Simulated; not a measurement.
LaWN3 in space group P2_1/m (No. 11; Pearson symbol mP10), PBEsol in a plane-wave PAW code, all energies at zero smearing, with the estimated change up to a 700 eV cutoff added, with one set of potentials and settings (totals compare only within such a set). Cell of 10 atoms (2 La, 2 W, 6 N): -35117.086 eV.

```
element                reference phase  E (eV/atom)
-------  -----------------------------  -----------
La       P6_3/mmc, 4 atoms in the cell   -6161.2767
W           Im-3m, 1 atoms in the cell  -10256.5620
N           P2_13, 8 atoms in the cell    -378.4882
```

Formation energy per atom, worked out: (-35117.086 − 2×(-6161.2767) − 2×(-10256.5620) − 6×(-378.4882))/10 = -1.048 eV/atom (-101 kJ per mol of atoms), at 0 K, without zero-point energy or fitted corrections.

The workflow started from a Materials Project entry (that database holds measured and hypothetical structures alike); the Crystallography Open Database copy checked does not list it. Whether it is the stable phase at ambient conditions was not checked. The cell was relaxed with PBEsol under the symmetry of its start; whether a distortion lowers the energy is not shown. No spin polarisation was allowed. The references are the lowest solids computed at this level, not always the standard phases (solids in place of the gases). Spin–orbit coupling is left out wherever it is not named.

Potentials: the later of the program's two PAW sets.
